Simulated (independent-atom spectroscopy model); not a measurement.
Model calculation of the specular X-ray reflectivity by Parratt recursion with Névot-Croce roughness and Henke factors; no beam divergence or background; θ is the grazing angle of incidence, not 2θ. Photon energy 8047.8 eV (λ = 1.5406 Å).

Q: A film of CaF₂ lies on InP (density 4.81 g/cm³, roughness 0.23 nm). What thickness, density and surface roughness give this curve?

```tsv
θ (°)	log₁₀ R
0.08	-0.01
0.11	-0.02
0.14	-0.02
0.17	-0.03
0.2	-0.04
0.23	-0.07
0.26	-0.23
0.29	-0.41
0.32	-1.74
0.35	-1.30
0.38	-1.40
0.41	-2.32
0.44	-2.11
0.47	-1.91
0.5	-2.30
0.53	-3.11
0.56	-2.53
0.59	-2.45
0.62	-2.90
0.65	-3.63
0.68	-2.97
0.71	-2.88
0.74	-3.31
0.77	-4.22
0.8	-3.42
0.83	-3.26
0.86	-3.61
0.89	-4.83
0.92	-3.89
0.95	-3.61
0.98	-3.86
1.01	-5.02
1.04	-4.43
1.07	-3.96
1.1	-4.09
1.13	-4.92
1.16	-5.08
1.19	-4.32
1.22	-4.32
1.25	-4.87
1.28	-5.83
1.31	-4.71
1.34	-4.56
1.37	-4.90
1.4	-5.86
1.43	-5.11
1.46	-4.83
1.49	-5.00
1.52	-5.62
1.55	-5.48
```

A: The curve was made with thickness 33.7 nm, density 3.15 g/cm³ and roughness 0.91 nm. In a fit the fringe spacing fixes the thickness, the fringe contrast the density (the film is lighter than the substrate, whose critical angle can dominate), and the decay at high angle the roughness. Three successive clear minima on this grid, from 1.28° to 1.52°, give λ/(2Δsin θ) ≈ 37 nm without a refraction correction.
